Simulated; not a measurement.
A distorted cell of SnSe (rock salt):

```
CELL_PARAMETERS angstrom
      4.20738     2.42913     6.86912
     -2.10369     1.21457     3.43456
      0.00000    -2.42913     3.43456
ATOMIC_POSITIONS crystal
  Sn 0.25000 0.47851 0.47221
  Sn 0.75000 0.52149 0.52779
  Se 0.00000 0.00000 0.00000
  Se 0.50000 0.00000 0.00000
```

Calculation: PBEsol (plane waves to 420 eV, PAW, scalar-relativistic). k mesh 5×10×10 (Γ-centred), Fermi-Dirac smearing 0.05 eV. Compression counts positive. SnSe was relaxed with its symmetry unable to fall. The relaxation of SnSe began in P3_121 and ended in this group. This is one of several known forms of SnSe; the measured ambient cells at hand have space group No. 62.

Problem. Predict the force on every atom, in eV/Å.

Solution. 
```json
[
 {"atom": "Sn1", "Fx": "-0.126", "Fy": "-0.111", "Fz": "0.420"},
 {"atom": "Sn2", "Fx": "0.126", "Fy": "0.111", "Fz": "-0.420"},
 {"atom": "Se3", "Fx": "0.000", "Fy": "0.000", "Fz": "0.000"},
 {"atom": "Se4", "Fx": "0.000", "Fy": "0.000", "Fz": "0.000"}
]
```

Problem. Give the stress tensor in GPa and the pressure.

Solution. 
```
   0.85     0.30    -0.24
   0.30     0.39    -0.20
  -0.24    -0.20     0.41
```
The pressure, a third of the trace, is 0.55 GPa.

(A displaced cell: forces are minus the slopes of the energy, force constants its curvatures, and phonons follow from these.)
